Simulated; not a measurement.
## Data sheet: MgSe (DFT)

MgSe:
```
MgSe
1.0
    4.22287     0.00000     0.00000
   -2.11143     3.65711     0.00000
    0.00000     0.00000     6.81467
Mg Se
2 2
Direct
  0.66667   0.33333   0.49813
  0.33333   0.66667   0.99813
  0.66667   0.33333   0.87687
  0.33333   0.66667   0.37687
```

Space group P6_3mc (No. 186), wurtzite; conventional cell a = b = 4.223 Å, c = 6.815 Å, α = β = 90.00°, γ = 120.00°.

Method: plane-wave PAW r²SCAN. The cell and atoms are relaxed at this level. Other levels are named where they apply.

Cell and energy:

* **Volume per atom**: 26.31 Å³
* **Density**: 3.26 g/cm³
* **Formation energy from the elements (no fitted shifts)**: -1470 meV/atom

Electronic structure:

* **Band gap**: 3.35 eV (direct)
* **Valence-band maximum**: at Γ
* **Conduction-band minimum**: at Γ
* **Electron effective mass**: 0.21, 0.22, 0.22 mₑ (principal values)
* **Electron effective mass with spin–orbit coupling**: 0.21, 0.22, 0.22 mₑ (principal values)
* **Hole effective mass**: 0.21, 3.2, 3.2 mₑ (principal values)
* **HSE06 gap on the r²SCAN cell**: 3.63 eV
* **Gap with spin–orbit coupling**: 3.25 eV

Mechanics:

- Bulk modulus (Birch–Murnaghan fit) = 49.5 GPa
- Pressure derivative B′ = 4.0
- Elastic constants (relaxed ions, GPa) = C11 = 74.7, C12 = 40.9, C13 = 34.5, C33 = 76.6, C44 = 15.9
- Mechanical stability = stable (all eigenvalues of C positive)
- Hill bulk and shear moduli = 49.5 and 17.4 GPa
- Young's modulus = 46.7 GPa
- Poisson's ratio = 0.34
- Debye temperature from the elastic constants = 260 K
- Piezoelectric stress constants (proper, relaxed ions, C/m²) = e15 = e24 = -0.15, e31 = e32 = -0.19, e33 = 0.44

Dielectric response:

Electronic dielectric constant ε∞ (DFPT): 4.20 (xx = yy), 4.30 (zz)
Static dielectric constant ε0 (ions relaxed, cell fixed): 6.56 (xx = yy), 7.07 (zz)
Born charges (a third of the trace): Mg +1.91, Se -1.91 e

Phonons:

- Highest zone-centre frequency (without LO–TO term): 296 cm⁻¹
- Zone-centre stability: no imaginary mode at Γ

Charges:

* **Bader charges**: Mg +1.65, Se -1.65 e

The first step of the workflow began from a Materials Project structure, measured or hypothetical; the Crystallography Open Database copy checked does not list it. COD files the formula under space group No. 225. Whether it is the stable phase at ambient conditions was not checked. Symmetry was held in the r²SCAN relaxation. Signs of piezoelectric constants follow the polarity of the cell as given. The references are the lowest solids computed at this level, not always the standard phases. Scalar-relativistic: spin–orbit coupling is off unless named, which matters more the heavier the elements.

Potentials: the earlier of the program's two PAW sets.
